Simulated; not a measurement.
Input:

Input:
```yaml
crystal:
  lattice:
    - [-2.4101518202, 3.8563612556, 4.1190409253]
    - [2.4101518202, -3.8563612556, 4.1190409253]
    - [2.4101518202, 3.8563612556, -4.1190409253]
  atoms:
    - { symbol: Sr, position: [0.294508414, 0.044508414, 0.25] }
    - { symbol: Sr, position: [0.705491586, 0.955491586, 0.75] }
    - { symbol: Ag, position: [0.281311277, 0.3368073747, 0.9445039023] }
    - { symbol: Ag, position: [0.718688723, 0.6631926253, 0.0554960977] }
    - { symbol: Ag, position: [0.8923034724, 0.3368073747, 0.5554960977] }
    - { symbol: Ag, position: [0.1076965276, 0.6631926253, 0.4445039023] }
kpoints:
  mp_grid: { grid: [10, 10, 10] }
  band_path:
    path:
      - [[0.0, 0.0, 0.0], [0.5, 0.5, -0.5], [0.3355926743, 0.6644073257, -0.3355926743]]  # Γ-X-F_2
      - [[-0.3355926743, 0.3355926743, 0.3355926743], [0.0, 0.0, 0.0], [0.4691306952, -0.4691306952, 0.4691306952]]  # Σ_0-Γ-Y_0
      - [[0.5308693048, 0.4691306952, -0.4691306952], [0.5, 0.5, -0.5]]  # U_0-X
      - [[0.0, 0.0, 0.0], [0.0, 0.5, 0.0], [0.25, 0.25, 0.25], [0.5, 0.0, 0.0], [0.0, 0.0, 0.0], [0.0, 0.0, 0.5], [0.25, 0.25, 0.25]]  # Γ-R-W-S-Γ-T-W
    npoints: 10
hamiltonian:
  xc: r2scan
  pseudopotentials: { kind: paw }
scf:
  n_extra_bands: 12
  convergence: { dr2_threshold: 0.0000000001 }
  occupations: { method: gaussian, width: 0.1 }
checkpoint: { write: metal.run }
output:
  forces: true
  stress: true
  eigenvalues: true
  cutoff_correction: 700 eV
  dos:
    e_range: [-15.0, 12.0]
    de: 0.05
    nscf_kmesh: { grid: [15, 15, 15] }
    projected: { site_lists: { cell: [Ag, Sr] } }
```

Output (shortened):

```
Pseudopotential: Sr, paw, valence charge 10
Pseudopotential: Ag, paw, valence charge 19
Functional definition: r2SCAN
Crystal: 6 atoms, lattice volume = 153.136 Å³
Basis set: ecut = 500 eV, 3865 PW (Γ), exchange–correlation on 180×180×180 points (64 copies of the dense FFT grid, shifted against one another)
Bands: 60, of which v1, the nominal top of the filled ones, is band 48 counted from 1 (47 counted from 0)
Symmetry: 8 space group operations
Space group: Imma (ITA 74), of the structure as read, at distance tolerance 5.4e-5 Å
k-points: 171 of 1000
SCF iter   1: F=—  HF=-37527.664231 eV  |F-HF|=—  |Δ(HF+E_count)|=         —  Δρ=7.04e-3  dr2=1.05e-1  dr2_τ=1.36e-2  ethr=1.77e-3  ⟨swp⟩=8.9  Hψ=46909  notcnv=0  defer=128
preconditioner: auto → Kerker (q_TF=auto, 2.524 Å⁻¹)
SCF iter   2: F=—  HF=-37527.759678 eV  |F-HF|=—  |Δ(HF+E_count)|=   9.54e-2  Δρ=3.59e-3  dr2=2.20e-2  dr2_τ=1.67e-3  ethr=1.09e-4  ⟨swp⟩=2.0  Hψ=16965  notcnv=0  defer=984
SCF iter   3: F=—  HF=-37527.758334 eV  |F-HF|=—  |Δ(HF+E_count)|=   1.34e-3  Δρ=1.61e-3  dr2=8.73e-3  dr2_τ=1.54e-4  ethr=2.29e-5  ⟨swp⟩=1.8  Hψ=9510  notcnv=0  defer=984
SCF iter   4: F=—  HF=-37527.757225 eV  |F-HF|=—  |Δ(HF+E_count)|=   1.11e-3  Δρ=5.61e-4  dr2=7.04e-4  dr2_τ=2.35e-5  ethr=9.10e-6  ⟨swp⟩=2.0  Hψ=13376  notcnv=0  defer=984
SCF iter   5: F=—  HF=-37527.757244 eV  |F-HF|=—  |Δ(HF+E_count)|=   1.88e-5  Δρ=1.35e-4  dr2=4.80e-5  dr2_τ=3.55e-6  ethr=7.34e-7  ⟨swp⟩=2.0  Hψ=14400  notcnv=0  defer=984
SCF iter   6: F=—  HF=-37527.757252 eV  |F-HF|=—  |Δ(HF+E_count)|=   7.85e-6  Δρ=3.56e-5  dr2=2.77e-6  dr2_τ=2.53e-7  ethr=5.00e-8  ⟨swp⟩=2.0  Hψ=14759  notcnv=0  defer=984
SCF iter   7: F=—  HF=-37527.757148 eV  |F-HF|=—  |Δ(HF+E_count)|=   1.04e-4  Δρ=1.51e-5  dr2=5.19e-7  dr2_τ=3.89e-8  ethr=2.88e-9  ⟨swp⟩=2.0  Hψ=14466  notcnv=0  defer=984
SCF iter   8: F=—  HF=-37527.757148 eV  |F-HF|=—  |Δ(HF+E_count)|=   3.18e-7  Δρ=4.51e-6  dr2=5.48e-8  dr2_τ=2.31e-9  ethr=5.40e-10  ⟨swp⟩=2.0  Hψ=14098  notcnv=0  defer=984
SCF iter  11: F=-37527.757148 eV  HF=-37527.757148 eV  |F-HF|=1.46e-11  |Δ(HF+E_count)|=  4.51e-10  Δρ=1.93e-7  dr2=4.29e-11  dr2_τ=8.00e-12  ethr=1.00e-12  ⟨swp⟩=11.2  Hψ=55919  notcnv=0
SCF 1 converged in 11 iterations: F = -37527.757148 eV  dr2 = 4.29e-11
NSCF: frozen V_eff on 114 k-points
NSCF: frozen V_eff on 512 k-points
WARN: pass on a band path, mesh or list of k-points …
SCF converged after 11 iterations
Free energy (F): -37527.757148 eV
Harris-Foulkes:  -37527.757148 eV  (|F-HF|=1.46e-11)
Internal energy: -37527.746793 eV  (E = F + TS)
E sigma→0 (E₀):  -37527.751971 eV
Entropy (-TS):   -0.010356 eV (-1.726 meV/atom)
Estimated correction to a cutoff of 700 eV: -0.008384 eV
Fermi energy:    11.540069 eV
--- Per-component energies (eV) ---
  E_band       = -1619.259957
  E_kinetic    = 2603.047513
  E_local      = -13868.011148  (includes V_loc(G=0)·N_el)
  E_nonlocal   = 723.621884
  E_hartree    = 6012.551522
  E_xc         = -1040.367428
  E_vxc        = -1409.248478  (∫ρ·V_xc dr)
  E_paw        = -21118.730556  (= ΣΔE_a)
  E_vpaw       = -1790.556686  (= ΣTr[D̂ρ^β])
  E_aug_tail   = 0.000249  (compensation charges beyond the density's cutoff)
  E_vtau       = 96.783460  (kinetic-family band-sum trace: ∫τ·v_τ [+ j·A + Jᵃ·Aᵃ] dr)
  E_ewald      = -10837.529513
  E_core_change = -2.329316  (= ΣΔE_core)
  E_smearing   = -0.010356  (= −TS)
  E_closure    =  0.000000  (closes the sum)
  Σ components = -37527.757148   (vs F -37527.757148, Δ=0.00e0)
  [band-id]    e_kinetic+e_local+e_nonlocal+2·e_hartree+e_vxc+e_vpaw+e_augmentation_tail+e_vtau = -1619.260163   (vs E_band -1619.259957, Δ=-2.06e-4)
--- Forces (eV/Å), atoms counted from 1 ---
  atom   1  Sr     0.00000000     0.00000000     0.00020463
  atom   2  Sr     0.00000000     0.00000000    -0.00020463
  atom   3  Ag     0.00000000    -0.00001537    -0.00011379
  atom   4  Ag     0.00000000     0.00001537     0.00011379
  atom   5  Ag     0.00000000     0.00001537    -0.00011379
  atom   6  Ag     0.00000000    -0.00001537     0.00011379
  max |Σ_I F_I| component: 0.00e0 eV/Å
--- Stress (GPa, compression-positive) ---
        0.002823       0.000000       0.000000
        0.000000       0.001332       0.000000
        0.000000       0.000000       0.002660
  P = ⅓ Tr σ = 0.0023 GPa (0.023 kbar)
--- Band table (eV; the first three rows and the last of 171) ---
  k-point 0: bands = ["-83.3351", "-83.3291", "-83.3240", "-83.3214", "-45.9802", "-45.9775", "-45.9707", "-45.9458", "-45.9429", "-45.9417", "-45.9405", "-45.9021", "-45.8919", "-45.8852", "-45.8844", "-45.8758", "-25.6625", "-25.6404", "-7.2044", "-7.1139", …
  k-point 1: bands = ["-83.3348", "-83.3289", "-83.3243", "-83.3216", "-45.9804", "-45.9765", "-45.9711", "-45.9456", "-45.9443", "-45.9410", "-45.9381", "-45.9028", "-45.8929", "-45.8921", "-45.8787", "-45.8753", "-25.6619", "-25.6408", "-7.1991", "-7.1145", …
  k-point 2: bands = ["-83.3340", "-83.3283", "-83.3251", "-83.3220", "-45.9807", "-45.9736", "-45.9723", "-45.9475", "-45.9446", "-45.9363", "-45.9353", "-45.9046", "-45.9001", "-45.8956", "-45.8742", "-45.8740", "-25.6600", "-25.6422", "-7.1842", "-7.1163", …
  k-point 170: bands = ["-83.3333", "-83.3308", "-83.3257", "-83.3197", "-45.9828", "-45.9749", "-45.9667", "-45.9605", "-45.9486", "-45.9265", "-45.9247", "-45.9136", "-45.8974", "-45.8897", "-45.8865", "-45.8666", "-25.6550", "-25.6473", "-7.2313", …
```

Cost: about 8 core-minutes (a rough figure) on shared cores.

The first step of the workflow began from a Materials Project structure, measured or hypothetical; the Crystallography Open Database files this formula in space group No. 74, but the cells were not matched. Whether it is the stable phase at ambient conditions was not checked. Symmetry was held in the r²SCAN relaxation; whether a distortion lowers the energy is not shown. The run is not spin-polarised. Scalar-relativistic: spin–orbit coupling is off unless named, which matters more the heavier the elements.

Potentials: the later of the program's two PAW sets.

The program is a plane-wave DFT code.
